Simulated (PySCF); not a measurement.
A molecule has these computed properties:

| Item | Value |
|---|---|
| orbital gap (PBE/def2-TZVP, PySCF; gas phase, geometry r2SCAN-D4/def2-SVP) | 5.76 eV |
| highest occupied level (B3LYP/def2-TZVP, PySCF; gas phase, geometry r2SCAN-D4/def2-SVP) | -6.81 eV |
| mean static polarisability (PBE/def2-TZVP, PySCF; gas phase, geometry r2SCAN-D4/def2-SVP) | 64.8 bohr³ |
| dipole moment (B3LYP/def2-TZVP, PySCF; gas phase, geometry r2SCAN-D4/def2-SVP) | 1.81 D |
| orbital gap (B3LYP/def2-TZVP, PySCF; gas phase, geometry r2SCAN-D4/def2-SVP) | 7.58 eV |
| highest occupied level (PBE/def2-TZVP, PySCF; gas phase, geometry r2SCAN-D4/def2-SVP) | -5.46 eV |
| dipole moment (PBE/def2-TZVP, PySCF; gas phase, geometry r2SCAN-D4/def2-SVP) | 1.73 D |
| mean static polarisability (B3LYP/def2-TZVP, PySCF; gas phase, geometry r2SCAN-D4/def2-SVP) | 62.9 bohr³ |

Problem. To which candidate do these values belong?
A. C4H5FO2 (SMILES C[C@H]1OC=C(F)O1)
B. C5H10O (SMILES C[C@H]1CCOC1)
C. HF2IOSi (SMILES O[Si](F)(F)I)
D. C4H3NOS (SMILES O=Cc1nccs1)

Solution. B, C5H10O (SMILES C[C@H]1CCOC1). The others differ: HF2IOSi (SMILES O[Si](F)(F)I) has highest occupied level -7.09 eV (PBE/def2-TZVP, PySCF; gas phase, geometry B3LYP-D3(BJ)/def2-SVP) and highest occupied level -8.02 eV (B3LYP/def2-TZVP, PySCF; gas phase, geometry B3LYP-D3(BJ)/def2-SVP); C4H5FO2 (SMILES C[C@H]1OC=C(F)O1) has dipole moment 1.31 D (PBE/def2-TZVP, PySCF; gas phase, geometry PBE-D3(BJ)/def2-SVP) and orbital gap 4.56 eV (PBE/def2-TZVP, PySCF; gas phase, geometry PBE-D3(BJ)/def2-SVP); C4H3NOS (SMILES O=Cc1nccs1) has orbital gap 2.94 eV (PBE/def2-TZVP, PySCF; gas phase, geometry PBE0-D3(BJ)/def2-SVP) and highest occupied level -6.25 eV (PBE/def2-TZVP, PySCF; gas phase, geometry PBE0-D3(BJ)/def2-SVP).
